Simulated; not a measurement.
SiO$_{2}$ in space group I4/mmm (No. 139; Si on 8h, O on 8f, O on 8i) under volume change, LDA in a plane-wave PAW code, shape and atoms relaxed at each volume.

```csv
V (Å³/atom),E − E(relaxed) (meV/atom),P (GPa),gap on the k-mesh (eV)
15.699,66.3,14.40,5.27
16.217,28.4,9.12,5.34
16.734,6.8,4.32,5.37
17.252,0.0,0.00,5.35
17.770,6.3,-3.83,5.28
18.287,24.2,-7.19,5.18
18.805,52.3,-10.13,5.03
```

Task: What does a third-order Birch–Murnaghan fit give for V₀, B₀ and B′?

Result: V₀ = 17.25 Å³/atom, B₀ = 134 GPa, B′ = 2.8.

The workflow started from a Materials Project entry (that database holds measured and hypothetical structures alike); the Crystallography Open Database copy checked does not list it. It is not the phase usual at ambient conditions (space group No. 92, 152, 154). Symmetry was held in the LDA relaxation. At this level the phase is dynamically unstable (imaginary phonons).

Potentials: the later of the program's two PAW sets.
